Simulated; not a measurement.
**Question.** YGa2 in space group P6/mmm (No. 191; Y on 1a, Ga on 2d) is relaxed with PBE in a plane-wave PAW code. What lattice parameters of the conventional cell result?

**Answer.** a = 4.215 Å, c = 4.121 Å.

The first step of the workflow began from a Materials Project structure, measured or hypothetical; the Crystallography Open Database files this formula in space group No. 191, but the cells were not matched. Its standing as an ambient phase is unchecked. The cell was relaxed with PBE under the symmetry of its start; whether a distortion lowers the energy is not shown. The run is not spin-polarised. Axis ratios of metals converge slowly with the k-mesh, so a and c are less sure than the volume.

Potentials: the later of the program's two PAW sets.
